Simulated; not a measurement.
A starting guess for YN:

```
CELL_PARAMETERS angstrom
      3.38578     0.00000     0.00000
      0.00000     3.38578     0.00000
      0.00000     0.00000     5.96171
ATOMIC_POSITIONS crystal
  Y  0.00000 0.50000 0.00000
  Y  0.50000 0.00000 0.50000
  N  0.00000 0.00000 0.25000
  N  0.00000 0.00000 0.75000
```

Problem. What pressure does DFT-PBE with PAW potentials find here?

Solution. 10.3 GPa.

Problem. Cell and atoms are relaxed under the start's symmetry. What changes?

Solution. The volume grows by 8.9 % and the energy changes by -45 meV/atom; space group P4_2/mmc. Structure at the end of this first relaxation, on a coarse k-mesh:
```
CELL_PARAMETERS angstrom
      3.50514     0.00000     0.00000
      0.00000     3.50514     0.00000
      0.00000     0.00000     6.05557
ATOMIC_POSITIONS crystal
  Y  0.00000 0.50000 0.00000
  Y  0.50000 0.00000 0.50000
  N  0.00000 0.00000 0.25000
  N  0.00000 0.00000 0.75000
```

A made-up cell: these elements were put on the sites of a structure type; neither database checked (COD, Materials Project) lists it. COD files the formula under space group No. 225, so this cell is another polymorph or a model. Its standing as an ambient phase is unchecked. The PBE relaxation kept the symmetry of its start; its stability against distortions is not shown here. The run is not spin-polarised.

Potentials: the later of the program's two PAW sets.
